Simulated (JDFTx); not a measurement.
```json
{
 "surface": "Ba(100)",
 "bulk": "Ba, Cmcm, lattice of mp-122 (not re-optimised)",
 "slab": "4 atoms in 4 planes, 1x1, 7.6 Å between the outermost planes",
 "in-plane cell": "5.082 × 5.082 Å, 25.83 Å²",
 "cell_height": "23.6 Å",
 "sampling": "4×4×1 k mesh, Fermi smearing 0.01 Ha, no spin polarisation"
}
```

This isn't the element's usual form at ambient conditions.

Computed with JDFTx (a modified build): PBE, GBRV ultrasoft potentials, plane waves to 20/100 Ha. Vacuum. The outer atoms relax from bulk positions, keeping the cell's symmetry; the lattice is not PBE's own optimum in this code, and that strain can shift the moves by a few hundredths of an ångström. Input:

```
lattice \
  9.6032773621 -0.0086855403 0.0000000000 \
  0.0000000000 9.6032734504 0.0000000000 \
  0.0000000000 0.0000000000 44.5975365412
coords-type Lattice
ion Ba 0.2500000000 0.7500000000 -0.1599727750 1
ion Ba 0.7500000000 0.2500000000 -0.0533242580 0
ion Ba 0.2500000000 0.7500000000 0.0533242580 0
ion Ba 0.7500000000 0.2500000000 0.1599727750 1
ion-species pseudo/ba_pbe_v1.upf
elec-cutoff 20 100
elec-ex-corr gga-PBE
coulomb-interaction Slab 001
coulomb-truncation-embed 0 0 0
kpoint-folding 4 4 1
elec-smearing Fermi 0.01
lcao-params 10
elec-n-bands 30
electronic-scf nIterations 100 energyDiffThreshold 1e-07
ionic-minimize nIterations 10 energyDiffThreshold 1e-5 knormThreshold 4e-4
dump-name vac.$VAR
dump End State Ecomponents EigStats BandEigs Forces ElecDensity IonicPositions Fillings Kpoints Dtot
```

### Question
How far do the free atoms of the upper face move along the normal, and how much energy is released?

### Answer
Ba (atom 4) 0.07 Å (positive: outward). The free energy falls by 0.005 eV per cell, 2 mJ/m².
